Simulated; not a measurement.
LaPd2, a hypothetical cell (the ThCr2Si2 type with its Si site left empty):
```
LaPd2
1.0
   -1.98448     1.98448     4.43171
    1.98448    -1.98448     4.43171
    1.98448     1.98448    -4.43171
La Pd
1 2
Direct
  0.00000   0.00000   0.00000
  0.75000   0.25000   0.50000
  0.25000   0.75000   0.50000
```

Relaxed with r²SCAN. Special points in fractions of this cell's reciprocal vectors: Γ (0.000, 0.000, 0.000); X (0.000, 0.000, 0.500); P (0.250, 0.250, 0.250); N (0.000, 0.500, 0.000); M (0.500, 0.500, -0.500); S (0.300, 0.700, -0.300); S0 (-0.300, 0.300, 0.300); R (-0.100, 0.100, 0.500); G (0.500, 0.500, -0.100).

Problem. List the band energies nearest the Fermi level at these points for plane-wave PAW r²SCAN with spin–orbit coupling.

Solution. In eV from the Fermi level; about four levels below and three above (degenerate sets whole), none deeper than 8.9 eV; points with the same levels are listed once.

| k | below | above |
|---|---|---|
| Γ | -0.26 -0.26 -0.22 -0.22 | 1.71 1.71 1.75 1.75 |
| X | -1.96 -1.96 -1.22 -1.22 | 1.18 1.18 1.55 1.55 |
| P | -1.99 -1.99 -0.12 -0.12 | 0.01 0.01 1.41 1.41 |
| N | -2.04 -2.04 -0.55 -0.55 | 0.30 0.30 2.20 2.20 |
| M | -1.17 -1.17 -0.22 -0.22 | 1.95 1.95 2.23 2.23 |
| S | -1.70 -1.70 -0.63 -0.63 | 0.68 0.68 2.21 2.21 |
| R | -1.97 -1.97 -0.65 -0.65 | 0.06 0.06 1.50 1.50 |

Space group I4/mmm. The workflow started from an entry of the Crystallography Open Database (COD). Its standing as an ambient phase is unchecked. The cell was relaxed with r²SCAN under the symmetry of its start; its stability against distortions is not shown here. No spin polarisation was allowed. The volume moved by -19 % from the start of the relaxation. La and Pd sit on the Th and Cr sites of the ThCr2Si2 type and the Si site is empty, so the filed cell most likely lacks the atoms of a third element; the levels are those of the collapsed La–Pd framework, not of a known compound.

Potentials: the later of the program's two PAW sets.
